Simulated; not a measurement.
Screening candidate structures of RbAg4

Method: DFT PBE, scalar-relativistic, plane waves, PAW. Each cell gets a short relaxation within its symmetry: 420 eV, a coarse mesh through Γ, smearing of 0.2 eV, at most 16 steps to 0.08 eV/Å and 0.8 GPa. No spin polarisation. Energies are free energies per atom, good to about 0.1 eV/atom between metallic cells, end volumes are rough, and groups of ends are read at 0.1 Å.

The candidates are structure types from databases with the species swapped, elements ordered on the sites of database types, cells proposed by chemical analogy and random cells on Wyckoff sites, with guessed sizes.

```csv
#,made from,sites,V start (Å³/atom)
1,random sites (Amm2),Rb 2a; Ag 8f,29.3
2,ordering on the Ba type (Cmcm),"Rb 4c; Ag 8f, 8f",24.9
3,ordering on the Ce type (I4/m),Rb 2a; Ag 8h,24.9
4,random sites (P6/mmm),"Rb 1b; Ag 3g, 1a",27.9
5,SrAl4 cell (I4/mmm),"Rb 2a; Ag 4d, 4e",29.7
6,random sites (P4mm),Rb 1a; Ag 4f,29.2
7,random sites (Im-3m),Rb 2a; Ag 8c,30.2
8,random sites (P4/nmm),Rb 2a; Ag 8i,24.9
9,ordering on the Au type (P6_3/mmc),"Rb 2d; Ag 4f, 4f",24.9
10,random sites (Pm-3m),"Rb 1b, 1a; Ag 8g",27.6
11,ordering on the Fe type (R-3m),"Rb 3a; Ag 6c, 6c",24.9
12,random sites (Pm-3m),"Rb 1b; Ag 3c, 1a",24.2
13,random sites (P4/nmm),Rb 2a; Ag 8j,30.2
14,LaAl4 cell (Immm),"Rb 2a; Ag 4i, 4j",28.1
15,proposed by analogy (I4/m),Rb 2a; Ag 8h,23.7
16,random sites (P4/mmm),Rb 1d; Ag 4j,26.1
17,random sites (C2/m),Rb 2c; Ag 8j,27.2
18,random sites (P6/mmm),"Rb 1a; Ag 3g, 1b",27.0
19,proposed by analogy (P4/mmm),Rb 1a; Ag 4k,30.1
20,random sites (P-62m),"Rb 1b; Ag 3f, 1a",27.5
21,PtPb4 cell (P4/nbm),Rb 2a; Ag 8m,24.5
22,ordering on the Si type (I4/m),Rb 2b; Ag 8h,24.9
23,random sites (P6_3/mmc),"Rb 2c; Ag 6h, 2d",27.0
24,proposed by analogy (P6/mmm),"Rb 1a, 1b; Ag 6i, 2c",24.5
25,Co4H cell (P-3m1),"Rb 1a; Ag 2d, 2d",22.3
26,random sites (P6/mmm),"Rb 1a; Ag 3f, 1b",24.5
27,random sites (P3m1),"Rb 1a; Ag 1c, 3d",30.3
28,random sites (F-43m),Rb 4d; Ag 16e,27.7
29,CaGa4 cell (C2/m),"Rb 2a; Ag 4i, 4h",24.9
30,random sites (Pmmm),"Rb 1e; Ag 2s, 2n",28.2
31,CrB4 cell (Immm),Rb 2a; Ag 8l,21.5
32,TaTe4 cell (P4/mcc),Rb 2a; Ag 8m,24.4
33,proposed by analogy (I4/mmm),"Rb 2a; Ag 4e, 4d",24.1
34,ordering on the Ca type (P4/mmm),"Rb 1a; Ag 2g, 2g",24.9
35,random sites (Pm-3m),"Rb 1a; Ag 3c, 1b",26.8
36,random sites (Pm-3m),"Rb 1a; Ag 3d, 1b",30.6
37,random sites (Pm-3m),"Rb 1b; Ag 3d, 1a",26.0
38,ordering on the Sn type (C2/m),"Rb 2b; Ag 4i, 4i",24.9
```

Question: Rank the ends, and say which starts fall together.

Answer: The lowest end has space group P-6m2 (No. 187) and 26.9 Å³/atom; only candidate 27 reaches it. The lowest start before relaxing, candidate 24, ends close behind. 4 other ends lie within 0.1 eV/atom of it, so the top isn't resolved yet.

```csv
#,E start (eV/atom),E end (eV/atom),end group,V end (Å³/atom),finished,same end as
27,0.94,0.00,P-6m2,26.9,yes,-
20,0.21,0.00,P6/mmm,35.1,yes,-
18,0.22,0.00,P6/mmm,34.5,yes,20
24,0.07,0.06,P6/mmm,25.6,yes,-
5,0.12,0.08,I4/mmm,25.9,yes,-
33,0.10,0.08,I4/mmm,26.2,yes,5
14,0.09,0.08,I4/mmm,26.6,yes,5
30,0.35,0.08,Pmmm,24.1,yes,-
29,0.11,0.10,C2/m,26.1,yes,5
28,0.98,0.11,F-43m,27.5,yes,-
38,0.39,0.12,I4/mmm,22.9,yes,-
21,0.90,0.14,P4/nbm,23.8,stopped early,-
19,0.36,0.14,P4/mmm,36.4,yes,-
17,0.73,0.14,C2/m,24.0,yes,-
13,0.33,0.15,P4/mmm,27.5,yes,-
31,0.73,0.15,Immm,24.8,yes,-
22,0.31,0.16,I4/mmm,24.8,yes,-
3,0.31,0.16,I4/mmm,24.8,yes,22
16,4.08,0.17,P4/mmm,37.5,yes,19
8,1.92,0.18,P4/mmm,36.9,yes,-
32,1.24,0.21,P4/mmm,25.8,yes,-
25,1.69,0.22,P-3m1,21.8,yes,-
15,0.30,0.23,I4/m,24.5,yes,-
35,0.28,0.23,Pm-3m,29.7,yes,-
37,0.31,0.23,Pm-3m,29.6,yes,35
11,0.32,0.24,R-3m,24.0,yes,-
23,1.00,0.24,P6_3/mmc,28.7,yes,-
1,0.96,0.25,Cmmm,32.0,yes,-
2,0.44,0.26,Cmcm,22.6,yes,-
9,0.44,0.26,P6_3/mmc,22.5,yes,2
6,1.41,0.30,P4/mmm,34.3,yes,-
34,0.56,0.51,P4/mmm,24.8,yes,-
26,1.63,0.82,P6/mmm,43.7,yes,-
4,1.19,0.82,P6/mmm,43.5,yes,26
7,0.98,0.96,Im-3m,34.3,yes,-
10,1.09,0.97,Im-3m,33.7,yes,7
12,1.69,1.29,Pm-3m,41.4,yes,-
36,1.39,1.29,Pm-3m,38.5,yes,12
```

Energies count from the lowest end; groups are read at 0.1 Å. Cells stopped early, at the step cap or the time limit, are upper bounds. Ends are matched loosely, so a merged end can be a slightly distorted copy, and ends listed apart can be strained forms of one structure.

The runs shown took about 34 CPU minutes on Intel(R) Xeon(R) Platinum 8259CL CPU @ 2.50GHz (Skylake/Cascade Lake), a shared host. Some structure types and database cells were kept out of the candidates from the start, so a known form may be missing.
